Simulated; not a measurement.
The relaxed structure here is a generated cell of HgTe: the first start was made by placing the elements on the sites of a structure type, and the end was not matched to a known phase here, so it may be hypothetical. Known forms of HgTe include space group No. 216.

The end point of a relaxation of HgTe. Space group P6₃/mmc (No. 194), AFLOW prototype AB_hP12_194_af_bf (as in MoC). Calculation: PBE (plane waves to 420 eV, PAW, scalar-relativistic).

```xyz
12
Lattice="4.3134 0.0000 0.0000 -2.1567 3.7355 0.0000 0.0000 0.0000 21.7849" Properties=species:S:1:pos:R:3 pbc="T T T"
Hg     0.0000     0.0000     5.4462
Hg     0.0000     0.0000    16.3387
Hg     0.0000     2.4903    12.6829
Hg     2.1567     1.2452     1.7904
Hg     2.1567     1.2452     9.1020
Hg     0.0000     2.4903    19.9944
Te     0.0000     0.0000     0.0000
Te     0.0000     0.0000    10.8924
Te     0.0000     2.4903     3.5415
Te     2.1567     1.2452    14.4339
Te     2.1567     1.2452    18.2434
Te     0.0000     2.4903     7.3510
```

- Volume per atom = 29.25 Å³
- Band gap = no gap (metallic)
- Density of states at the Fermi level = about 0.55 states/eV/atom (0.05 eV Fermi–Dirac broadening, 10×10×2 k-mesh)
- Shortest distances = Hg–Te 3.04 Å
- k-mesh = 10×10×2

Band energies at high-symmetry points (eV from the Fermi level; labels of this space group; no spin-orbit coupling), from −5 eV up to 5.0 eV:

```
point                                                                                                                                                                       energies
-----  -----------------------------------------------------------------------------------------------------------------------------------------------------------------------------
Γ      -4.96 -4.85 -3.22 -3.06 -1.17 -0.69 -0.60 -0.60 -0.50 -0.50 -0.32 -0.32 -0.04 -0.04 0.06 0.06 0.26 0.26 0.80 1.21 2.08 2.53 3.01 3.45 3.89 4.16 4.16 4.72 4.72 4.74 4.87 4.87
M                             -4.54 -4.39 -3.57 -3.40 -2.96 -2.52 -2.08 -2.04 -1.76 -1.51 -1.42 -1.31 -0.67 -0.58 -0.46 -0.31 0.20 0.34 1.24 1.43 2.56 3.36 3.52 3.75 4.03 4.76 4.78
K                           -4.98 -4.98 -4.74 -4.74 -4.61 -4.45 -3.21 -3.18 -3.18 -2.47 -2.47 -2.46 -2.15 -2.15 -2.07 -0.91 -0.61 -0.61 0.46 0.48 0.48 1.47 1.82 1.82 3.87 3.87 4.04
A                            -4.13 -4.13 -2.06 -2.06 -0.56 -0.56 -0.56 -0.56 -0.20 -0.20 -0.20 -0.20 0.11 0.11 0.19 0.19 0.19 0.19 1.72 1.72 2.77 2.77 3.68 3.68 4.33 4.33 4.33 4.33
L                      -4.87 -4.87 -4.00 -4.00 -3.07 -3.07 -2.34 -2.34 -1.98 -1.98 -1.36 -1.36 -1.13 -1.13 -0.30 -0.30 -0.03 -0.03 0.44 0.44 2.41 2.41 3.06 3.06 4.37 4.37 4.41 4.41
H            -4.97 -4.97 -4.76 -4.76 -4.54 -4.54 -2.97 -2.97 -2.94 -2.94 -2.88 -2.88 -1.80 -1.80 -1.44 -1.44 -0.89 -0.89 0.82 0.82 0.99 0.99 1.53 1.53 4.17 4.17 4.60 4.60 4.90 4.90
```

No spin polarisation in the result.

The run could not lose the symmetry of its start: the end is stationary, and may be a saddle point rather than a minimum.
